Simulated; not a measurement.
Computed with DFT PBE, scalar-relativistic, plane waves, PAW. All cells share a 420 eV cutoff and Γ-centred k meshes spaced about 0.3 Å⁻¹ or finer (0.25 for metals, 2π included). No spin polarisation in the final relaxations.

All energies are static (0 K, no zero-point motion). All come from trial cells, and lower structures may exist.

Question: Order these relaxed structures of Ta2In by energy, lowest first, with the energy over the lowest of them.
A.

```
CELL_PARAMETERS angstrom
-1.75598 1.75598 4.73697
1.75598 -1.75598 4.73697
1.75598 1.75598 -4.73697
ATOMIC_POSITIONS crystal
Ta 0.31973 0.31973 0.00000
Ta 0.68027 0.68027 0.00000
In 0.00000 0.00000 0.00000
```

B.

```
CELL_PARAMETERS angstrom
4.82228 0.00000 0.00000
-2.41114 4.17622 0.00000
0.00000 0.00000 5.69295
ATOMIC_POSITIONS crystal
Ta 0.33333 0.66667 0.75000
Ta 0.66667 0.33333 0.25000
Ta 0.00000 0.00000 0.50000
Ta 0.00000 0.00000 0.00000
In 0.66667 0.33333 0.75000
In 0.33333 0.66667 0.25000
```

C.

```
CELL_PARAMETERS angstrom
1.71642 -2.43663 0.00000
1.71642 2.43663 0.00000
0.00000 0.00000 14.27748
ATOMIC_POSITIONS crystal
Ta 0.25000 0.75000 0.73375
Ta 0.75000 0.25000 0.57990
Ta 0.75000 0.25000 0.26625
Ta 0.25000 0.75000 0.42010
In 0.25000 0.75000 0.09582
In 0.75000 0.25000 0.90418
```

D.

```
CELL_PARAMETERS angstrom
4.84830 0.00000 0.00000
-2.42415 4.19875 0.00000
0.00000 0.00000 2.87042
ATOMIC_POSITIONS crystal
Ta 0.33333 0.66667 0.00000
Ta 0.66667 0.33333 0.00000
In 0.00000 0.00000 0.50000
```

Answer: A (0 meV/atom), C (22 meV/atom), B (132 meV/atom), D (148 meV/atom). Forms: A MoSi2 (C11b) type, I4/mmm; C Ta and In ordered on bcc sites, Cmme; B Ni2In type, P6_3/mmc; D P6/mmm. Counting all near atoms (those within 1.25 times the shortest distance at each site; a plus sign parts nearer from farther groups; a slash parts the counts of unlike sites): A has Ta 9+5, In 10+4; C has Ta 8+6, In 14; B has Ta 11/14, In 11; D has Ta 11, In 14. Even the lowest lies +0.13 eV/atom against the elements.

Spin–orbit coupling, which can matter for Ta, is left out. With atoms moved at random, I4/mmm came back. Without a clear test, and held by symmetry: Cmme, P6_3/mmc and P6/mmm. Some structure types and database cells were kept out of the candidates from the start, so a known form may be missing.

Time and hardware: 8 of the runs behind this (PBE cell relaxation; inputs of 3 to 6 atoms) needed 15 s to 4.1 min of wall time each (median 45 s), on one thread of Arm Neoverse V1. Launch command: `dft run input.yaml --threads 1 --pin off --max-ram 2560MiB --backend cpu --events-out ev --progress --plain --runs-dir out`. The hosts were shared with other jobs. The program was a development build.
